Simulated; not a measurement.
Input:

Relaxed TaAs (NbAs type, space group I4_1md):

```
TaAs
1.0
   -1.73153     1.73153     5.86650
    1.73153    -1.73153     5.86650
    1.73153     1.73153    -5.86650
Ta As
2 2
Cartesian
  0.00000   0.00000  11.72265
  0.00000   1.73153   2.92290
  0.00000   0.00000   4.89128
  1.73153   0.00000   1.95803
```

In this cell atom 2 (Ta, nearest neighbour As at 2.622 Å; its periodic images, 3.46 Å or more away, move with it) is moved by s along Cartesian x, unit vector (1.000, 0.000, 0.000); all other atoms and the cell stay fixed.

Calculation: PBE (plane waves to 420 eV, PAW, scalar-relativistic). k mesh 15×15×15 (Γ-centred), Fermi-Dirac smearing 0.05 eV. E stands for the smeared free energy. With partly filled bands, energies and forces of such displacements shift with the k mesh and the smearing. At this level the bands of TaAs touch or barely overlap. Spin-orbit coupling is left out, though Ta is heavy. TaAs is run without spin polarisation. TaAs was relaxed with its symmetry unable to fall. ΔE is measured from the undisplaced structure.

The scan covers s from -0.790 to 0.790 Å in 11 points.

Question: Is this a single well or a double well?

Answer: A single well with its minimum at or next to zero displacement.

Question: Is the energy the same for equal positive and negative displacements?

Answer: Even: the same for both signs. With its periodic images moving along, the atom's site symmetry in this cell is mm2.

Question: What is the force constant k = d²E/ds² of this move at s = 0?

Answer: 11.4 eV/Å².

(A displaced cell: forces are minus the slopes of the energy, force constants its curvatures, and phonons follow from these.)
